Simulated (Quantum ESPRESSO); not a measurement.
# How field gradients follow strain in Si(CN₂)₂ (Pn-3m)

```yaml
crystal:
  lattice:
    - [6.68438, 0.00000, 0.00000]
    - [0.00000, 6.68438, 0.00000]
    - [0.00000, 0.00000, 6.68438]
  atoms:
    - { symbol: Si, position: [0.50000, 0.50000, 0.50000] }
    - { symbol: Si, position: [0.00000, 0.00000, 0.00000] }
    - { symbol: C, position: [0.75000, 0.25000, 0.25000] }
    - { symbol: C, position: [0.25000, 0.25000, 0.75000] }
    - { symbol: C, position: [0.25000, 0.75000, 0.25000] }
    - { symbol: C, position: [0.75000, 0.75000, 0.75000] }
    - { symbol: N, position: [0.14565, 0.85435, 0.14565] }
    - { symbol: N, position: [0.64565, 0.64565, 0.64565] }
    - { symbol: N, position: [0.85435, 0.14565, 0.14565] }
    - { symbol: N, position: [0.35435, 0.35435, 0.64565] }
    - { symbol: N, position: [0.14565, 0.14565, 0.85435] }
    - { symbol: N, position: [0.64565, 0.35435, 0.35435] }
    - { symbol: N, position: [0.85435, 0.85435, 0.85435] }
    - { symbol: N, position: [0.35435, 0.64565, 0.35435] }
```
The cell was made here from a computed Materials Project entry: atoms relaxed in the unchanged cell (PBE without dispersion, pw.x of a modified build of Quantum ESPRESSO, symmetry kept). The parent is Si(CN2)2 in Pn-3m; whether this form has been observed was not checked. Stability against distortions was not tested.

The last row's change in full: strained by +2 % along the cube axis and by -1 % across it, atoms relaxed (PBE, pw.x of Quantum ESPRESSO); the other rows go along the same path.

Method: field gradients by the PAW reconstruction of the field gradient on a scalar-relativistic PBE ground state (Quantum ESPRESSO, JTH datasets), 25 Ha, k-mesh 4×4×4 through Γ. Values are those of the named site's first atom. Cores are frozen. Against all-electron runs on small test molecules, this scheme's |Vzz| missed by −6 % on Si, +9 % on C, under 1 % on N.

Unchanged cell: Vzz Si (a.u.) = 0.000.

Question: How do these values move along the path (axial strain (%): -2, +2)?

Answer: 
| axial strain (%) | Vzz Si (a.u.) |
|---|---|
| -2 | 0.008 |
| 0 | 0.000 |
| +2 | -0.007 |

As single numbers, gradients under 0.02 a.u. lie near what cutoff and mesh leave (some 0.003 a.u. in our sweeps); these rows share cutoff and mesh counts, so their differences are steadier.
